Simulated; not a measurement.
SrClF:
```xyz
6
Lattice="4.0852 0.0000 0.0000 0.0000 4.0852 0.0000 0.0000 0.0000 6.9133" Properties=species:S:1:pos:R:3 pbc="T T T"
Sr     0.0000     2.0426     5.5215
Sr     2.0426     0.0000     1.3918
Cl     2.0426     0.0000     4.4495
Cl     0.0000     2.0426     2.4637
F      2.0426     2.0426     0.0000
F      0.0000     0.0000     0.0000
```

x, y and z are the axes in which the lattice vectors are written.

### Question
Give the high-frequency dielectric tensor and the Born effective charge tensors of the independent atoms from DFPT, the unnamed program at the PBEsol level (PAW).

### Answer

ε∞:
```
3.02  0.00  0.00
0.00  3.02  0.00
0.00  0.00  2.95
```
Z* of atom 1 (Sr), rows: field, columns: displacement, in e:
```
2.54  0.00  0.00
0.00  2.54  0.00
0.00  0.00  2.56
```
Z* of atom 3 (Cl), rows: field, columns: displacement, in e:
```
-1.25   0.00   0.00
 0.00  -1.25   0.00
 0.00   0.00  -1.07
```
Z* of atom 5 (F), rows: field, columns: displacement, in e:
```
-1.30   0.00   0.00
 0.00  -1.30   0.00
 0.00   0.00  -1.49
```

Static charges for comparison (Bader): Sr1 +1.63, Cl3 -0.79, F5 -0.84 e. Born charges measure polarisation by displacement and can exceed these by far.

Space group P4/nmm. The workflow started from a Materials Project entry (that database holds measured and hypothetical structures alike); the Crystallography Open Database files this formula in space group No. 129, but the cells were not matched. Whether it is the stable phase at ambient conditions was not checked. The cell was relaxed with PBEsol under the symmetry of its start; its stability against distortions is not shown here. Spin–orbit coupling is left out wherever it is not named.

Potentials: the later of the program's two PAW sets.
